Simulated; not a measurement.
**Question.** H in space group P6_3/mmc (No. 194; H on 4f) is relaxed with the unnamed program at the r²SCAN level (PAW). What lattice parameters of the conventional cell result?

**Answer.** a = 5.217 Å, c = 7.489 Å.

**Question.** Give the free coordinates with the occupied sites.

**Answer.** In one choice of origin and axes:

```csv
atom,site,symmetry,x,y,z
H,4f,3m.,0.3333,0.6667,0.2005
```

**Question.** Is it a metal or does it have a gap at this level?

**Answer.** A gap of 11.24 eV.

Symmetry was held in the r²SCAN relaxation. The substance is a gas or liquid at ambient conditions; this is its low-temperature solid. A crystal of weakly bound units computed without a dispersion correction: the cell and the soft elastic constants depend strongly on that.

Potentials: the later of the program's two PAW sets.
